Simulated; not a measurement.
Input file for the program:

Input:
```yaml
crystal:
  lattice:
    - [0.0, 2.0618392846, 2.0618392846]
    - [2.0618392846, 0.0, 2.0618392846]
    - [2.0618392846, 2.0618392846, 0.0]
  atoms:
    - { symbol: Au, position: [0.0, 0.0, 0.0] }
kpoints:
  mp_grid: { grid: [17, 17, 17] }
hamiltonian:
  xc: r2scan
  pseudopotentials: { kind: paw }
scf:
  occupations: { method: gaussian, width: 0.1 }
relax:
  f_tol: 0.002
  max_steps: 60
  cell: { stress_tol: 0.015 }
output: { eigenvalues: true }
```

Output (shortened):

```
Pseudopotential: Au, paw, valence charge 19
Functional definition: r2SCAN
Crystal: 1 atoms, lattice volume = 17.531 Å³
Basis set: ecut = 500 eV, 459 PW (Γ), exchange–correlation on 96×96×96 points (64 copies of the dense FFT grid, shifted against one another)
Bands: 14, of which v1, the nominal top of the filled ones, is band 10 counted from 1 (9 counted from 0)
Symmetry: 48 space group operations
Space group: Fm-3m (ITA 225), of the structure as read, at distance tolerance 2.6e-5 Å
k-points: 165 of 4913
SCF iter   1: F=—  HF=-13163.514966 eV  |F-HF|=—  |Δ(HF+E_count)|=         —  Δρ=1.46e-2  dr2=3.86e-2  dr2_τ=2.97e-3  ethr=1.77e-3  ⟨swp⟩=4.8  Hψ=11896  notcnv=0
preconditioner: auto → none
SCF iter   2: F=—  HF=-13163.506692 eV  |F-HF|=—  |Δ(HF+E_count)|=   8.27e-3  Δρ=5.85e-3  dr2=5.70e-3  dr2_τ=1.04e-3  ethr=2.03e-4  ⟨swp⟩=1.2  Hψ=3655  notcnv=0  defer=11
SCF iter   3: F=—  HF=-13163.507105 eV  |F-HF|=—  |Δ(HF+E_count)|=   4.13e-4  Δρ=1.46e-3  dr2=2.73e-4  dr2_τ=1.75e-5  ethr=3.00e-5  ⟨swp⟩=2.2  Hψ=2991  notcnv=0  defer=11
SCF iter   4: F=—  HF=-13163.507242 eV  |F-HF|=—  |Δ(HF+E_count)|=   1.37e-4  Δρ=4.38e-4  dr2=3.25e-5  dr2_τ=2.04e-6  ethr=1.44e-6  ⟨swp⟩=2.0  Hψ=3829  notcnv=0  defer=11
SCF iter   5: F=—  HF=-13163.507241 eV  |F-HF|=—  |Δ(HF+E_count)|=   8.80e-7  Δρ=4.71e-5  dr2=3.39e-7  dr2_τ=1.00e-8  ethr=1.71e-7  ⟨swp⟩=2.1  Hψ=3082  notcnv=0  defer=11
SCF iter   6: F=-13163.507241 eV  HF=-13163.507241 eV  |F-HF|=5.69e-9  |Δ(HF+E_count)|=   2.56e-9  Δρ=8.32e-6  dr2=1.07e-8  dr2_τ=2.99e-10  ethr=5.26e-10  ⟨swp⟩=6.1  Hψ=9935  notcnv=0
SCF 1 converged in 6 iterations: F = -13163.507241 eV  dr2 = 1.07e-8
relax step   1: F+E_penalty+E_count = -13163.50724147 eV  Δ(F+E_penalty+E_count) = +0.000e0 eV  max|allowed force component| = 0.000e0 eV/Å  Δτ_max = 0.0000 Å  P = +0.029 GPa  Ω = 17.531 Å³  (6 SCF iters, dr2 threshold 1.00e-7 eV, accepted)
Crystal: 1 atoms, lattice volume = 17.540 Å³
iter 1 solved again at ethr=3.06e-9 eV; its pass at ethr=3.10e-3 eV (dr2=5.81e-7 eV) is discarded
SCF iter   1: F=—  HF=-13163.507225 eV  |F-HF|=—  |Δ(HF+E_count)|=         —  Δρ=6.18e-5  dr2=7.49e-7  dr2_τ=8.91e-6  ethr=3.06e-9  ⟨swp⟩=2.1  Hψ=14946  notcnv=0
preconditioner: auto → none
SCF iter   2: F=—  HF=-13163.507236 eV  |F-HF|=—  |Δ(HF+E_count)|=   1.09e-5  Δρ=5.44e-5  dr2=4.80e-7  dr2_τ=8.81e-8  ethr=3.06e-9  ⟨swp⟩=2.1  Hψ=3536  notcnv=0
SCF iter   3: F=—  HF=-13163.507236 eV  |F-HF|=—  |Δ(HF+E_count)|=   1.48e-7  Δρ=1.92e-5  dr2=5.20e-8  dr2_τ=5.06e-9  ethr=2.53e-9  ⟨swp⟩=2.2  Hψ=3121  notcnv=0
SCF iter   4: F=—  HF=-13163.507236 eV  |F-HF|=—  |Δ(HF+E_count)|=   1.17e-8  Δρ=6.94e-6  dr2=9.25e-9  dr2_τ=6.33e-10  ethr=2.74e-10  ⟨swp⟩=2.3  Hψ=3889  notcnv=0
SCF iter   5: F=-13163.507236 eV  HF=-13163.507236 eV  |F-HF|=1.30e-9  |Δ(HF+E_count)|=   1.93e-9  Δρ=3.18e-6  dr2=1.94e-9  dr2_τ=6.02e-11  ethr=1.14e-11  ⟨swp⟩=4.0  Hψ=6862  notcnv=0
SCF 2 converged in 5 iterations: F = -13163.507236 eV  dr2 = 1.94e-9
relax step   2: F+E_penalty+E_count = -13163.50723595 eV  Δ(F+E_penalty+E_count) = +5.521e-6 eV  max|allowed force component| = 0.000e0 eV/Å  Δτ_max = 0.0000 Å  P = -0.054 GPa  Ω = 17.540 Å³  energy of the carried Pulay correction = -4.785e-6 eV  (5 SCF …
Crystal: 1 atoms, lattice volume = 17.534 Å³
iter 1 solved again at ethr=1.41e-9 eV; its pass at ethr=3.10e-3 eV (dr2=2.67e-7 eV) is discarded
SCF iter   1: F=—  HF=-13163.507236 eV  |F-HF|=—  |Δ(HF+E_count)|=         —  Δρ=4.20e-5  dr2=3.40e-7  dr2_τ=3.74e-6  ethr=1.41e-9  ⟨swp⟩=2.1  Hψ=14872  notcnv=0
preconditioner: auto → none
SCF iter   2: F=—  HF=-13163.507240 eV  |F-HF|=—  |Δ(HF+E_count)|=   4.57e-6  Δρ=3.56e-5  dr2=2.04e-7  dr2_τ=3.89e-8  ethr=1.41e-9  ⟨swp⟩=2.1  Hψ=3537  notcnv=0
SCF iter   3: F=—  HF=-13163.507240 eV  |F-HF|=—  |Δ(HF+E_count)|=   6.34e-8  Δρ=1.23e-5  dr2=2.07e-8  dr2_τ=2.06e-9  ethr=1.08e-9  ⟨swp⟩=2.2  Hψ=3167  notcnv=0
SCF iter   4: F=—  HF=-13163.507240 eV  |F-HF|=—  |Δ(HF+E_count)|=   4.78e-9  Δρ=4.54e-6  dr2=3.96e-9  dr2_τ=2.60e-10  ethr=1.09e-10  ⟨swp⟩=2.1  Hψ=3888  notcnv=0
SCF iter   5: F=—  HF=-13163.507240 eV  |F-HF|=—  |Δ(HF+E_count)|=  7.95e-10  Δρ=2.20e-6  dr2=9.18e-10  dr2_τ=3.04e-11  ethr=2.08e-11  ⟨swp⟩=1.5  Hψ=2684  notcnv=0
SCF iter   6: F=—  HF=-13163.507240 eV  |F-HF|=—  |Δ(HF+E_count)|=  1.73e-10  Δρ=1.04e-6  dr2=2.02e-10  dr2_τ=8.55e-12  ethr=4.83e-12  ⟨swp⟩=1.8  Hψ=3019  notcnv=0
SCF iter   7: F=—  HF=-13163.507240 eV  |F-HF|=—  |Δ(HF+E_count)|=  5.09e-11  Δρ=4.14e-7  dr2=3.18e-11  dr2_τ=1.60e-12  ethr=1.06e-12  ⟨swp⟩=2.0  Hψ=3169  notcnv=0
SCF iter   8: F=—  HF=-13163.507240 eV  |F-HF|=—  |Δ(HF+E_count)|=  1.82e-12  Δρ=7.80e-8  dr2=1.11e-12  dr2_τ=5.98e-14  ethr=1.67e-13 (applied; sched 1.00e-12)  ⟨swp⟩=2.4  Hψ=3104  notcnv=0
SCF iter   9: F=-13163.507240 eV  HF=-13163.507240 eV  |F-HF|=5.46e-12  |Δ(HF+E_count)|=    0.00e0  Δρ=3.16e-9  dr2=1.21e-15  dr2_τ=1.35e-16  ethr=1.00e-12  ⟨swp⟩=4.0  Hψ=7080  notcnv=0
SCF 3 converged in 9 iterations: F = -13163.507240 eV  dr2 = 1.21e-15
relax step   3: F+E_penalty+E_count = -13163.50724011 eV  Δ(F+E_penalty+E_count) = +1.361e-6 eV  max|allowed force component| = 0.000e0 eV/Å  Δτ_max = 0.0000 Å  P = +0.000 GPa  Ω = 17.534 Å³  energy of the carried Pulay correction = -1.680e-6 eV  (9 SCF iters, accepted)
Crystal: 1 atoms, lattice volume = 17.534 Å³
iter 1 solved again at ethr=4.79e-10 eV; its pass at ethr=3.10e-3 eV (dr2=9.11e-8 eV) is discarded
SCF iter   1: F=—  HF=-13163.507240 eV  |F-HF|=—  |Δ(HF+E_count)|=         —  Δρ=5.11e-8  dr2=2.60e-13  dr2_τ=1.78e-13  ethr=4.79e-10  ⟨swp⟩=4.0  Hψ=20192  notcnv=0
preconditioner: auto → none
SCF iter   2: F=-13163.507240 eV  HF=-13163.507240 eV  |F-HF|=9.09e-12  |Δ(HF+E_count)|=  4.37e-10  Δρ=4.31e-8  dr2=2.62e-13  dr2_τ=2.55e-13  ethr=1.00e-12  ⟨swp⟩=7.7  Hψ=12054  notcnv=0
SCF 4 converged in 2 iterations: F = -13163.507240 eV  dr2 = 2.62e-13
relax step   4: F+E_penalty+E_count = -13163.50724011 eV  Δ(F+E_penalty+E_count) = -7.276e-12 eV  max|allowed force component| = 0.000e0 eV/Å  Δτ_max = 0.0000 Å  P = +0.000 GPa  Ω = 17.534 Å³  stress off target by 2.38e-4 GPa  SCF on the basis re-selected at …
basis re-selected at this cell: Δ(F+E_penalty+E_count) = -7.276e-12 eV, ΔP = +0.000 GPa vs the last step
SCF converged after 2 iterations
Stability not checked: this state was not tested for a lower state beside it, because too few of the mixer's solves of this state at the end of the SCF gave a …
Free energy (F): -13163.507240 eV
Harris-Foulkes:  -13163.507240 eV  (|F-HF|=9.09e-12)
Internal energy: -13163.505241 eV  (E = F + TS)
E sigma→0 (E₀):  -13163.506241 eV
Entropy (-TS):   -0.001999 eV (-1.999 meV/atom)
Fermi energy:    19.857987 eV
--- Per-component energies (eV) ---
  E_band       = -238.590191
  E_kinetic    = 605.244683
  E_local      = -1752.553348  (includes V_loc(G=0)·N_el)
  E_nonlocal   = 75.981133
  E_hartree    = 746.869876
  E_xc         = -217.950160
  E_vxc        = -306.530863  (∫ρ·V_xc dr)
  E_paw        = -9731.288380  (= ΣΔE_a)
  E_vpaw       = -375.389120  (= ΣTr[D̂ρ^β])
  E_aug_tail   = 0.000760  (compensation charges beyond the density's cutoff)
  E_vtau       = 20.916839  (kinetic-family band-sum trace: ∫τ·v_τ [+ j·A + Jᵃ·Aᵃ] dr)
  E_ewald      = -2889.633483
  E_core_change = -0.176324  (= ΣΔE_core)
  E_smearing   = -0.001999  (= −TS)
  E_closure    =  0.000000  (closes the sum)
  Σ components = -13163.507240   (vs F -13163.507240, Δ=0.00e0)
  [band-id]    e_kinetic+e_local+e_nonlocal+2·e_hartree+e_vxc+e_vpaw+e_augmentation_tail+e_vtau = -238.590164   (vs E_band -238.590191, Δ=2.69e-5)
--- Forces (eV/Å), atoms counted from 1 ---
  atom   1  Au     0.00000000     0.00000000     0.00000000
  max |Σ_I F_I| component: 0.0 eV/Å
--- Stress (GPa, compression-positive) ---
        0.000238       0.000000       0.000000
        0.000000       0.000238       0.000000
        0.000000       0.000000       0.000238
  P = ⅓ Tr σ = 0.0002 GPa (0.002 kbar)
--- Band table (eV; the first three rows and the last of 165) ---
  k-point 0: bands = ["-87.8285", "-38.6005", "-38.6005", "-38.6005", "9.9367", "14.9062", "14.9062", "14.9062", "16.3635", "16.3635", "34.8915", "38.8378", "38.8378", "38.8378"]
  k-point 1: bands = ["-87.8281", "-38.6076", "-38.6015", "-38.6015", "10.0594", "14.8688", "14.9476", "14.9476", "16.3456", "16.3456", "35.0270", "38.0534", "38.9750", "38.9750"]
  k-point 2: bands = ["-87.8270", "-38.6280", "-38.6046", "-38.6046", "10.4157", "14.7776", "15.0530", "15.0530", "16.3123", "16.3123", "35.2767", "36.4739", "39.3566", "39.3566"]
  k-point 164: bands = ["-87.8137", "-38.7473", "-38.7346", "-38.6808", "13.7248", "14.3123", "14.6428", "16.2744", "17.8405", "24.1369", "26.1054", "26.6846", "29.6649", "42.5674"]
--- Relaxed structure (3 steps of the walk, 2 accepted, 1 SCFs on fresh bases) ---
  F+E_penalty+E_count = -13163.50724011 eV   max|allowed force component| = 0.000e0 eV/Å   (the final SCF, on the basis selected at the relaxed cell)
  cell:  # Å, volume = 17.5339 Å³
    - [0.0, 2.0619708664547853, 2.0619708664547853]
    - [2.0619708664547853, 0.0, 2.0619708664547853]
    - [2.0619708664547853, 2.0619708664547853, 0.0]
  atoms:
    - { symbol: Au, position: [0.0, 0.0, 0.0] }
```

Cost: around 30 core-seconds (rough) on shared cores.

The r²SCAN relaxation kept the symmetry of its start. Scalar-relativistic: spin–orbit coupling is off unless named, which matters more the heavier the elements.

Potentials: the later of the program's two PAW sets.

The program is a plane-wave DFT code.
